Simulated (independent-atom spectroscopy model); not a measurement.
Calculated: angle-resolved photoelectron peak ratio of a uniform film on a substrate, with effective attenuation lengths from TPP-2M inelastic mean free paths (nominal band gaps) corrected for elastic scattering by the single-scattering albedo, Dirac-Hartree-Slater cross sections, magic-angle geometry in the dipole approximation. Angles are from the surface normal. Film TiSi₂ (3.59 g/cm³) on Al₂O₃ (3.95 g/cm³), photon energy 1486.7 eV, peaks Ti 2p3/2 (film) and O 1s (substrate).

Attenuation lengths: 1.93 nm for the film peak in the film, 1.80 nm for the substrate peak in the film and 2.06 nm in the substrate.

Question: The model is R = R∞·[1 − exp(−d/(L_f cos θ))]/exp(−d/(L_s cos θ)), with L_f and L_s the lengths of the film and substrate peaks in the film, and R∞ = 0.4860 the ratio of the two bulk signals. How thick is the film?

```
emission angle (°)  film/substrate ratio
                 0                  1.53
                10                  1.57
                20                  1.72
                30                  2.03
                40                  2.65
                45                  3.19
                50                  4.03
                55                  5.45
```

Answer: d = 2.6 nm. At normal emission 1 − exp(−d/L_f) = 0.741 and exp(−d/L_s) = 0.236, which gives R ≈ 1.53.
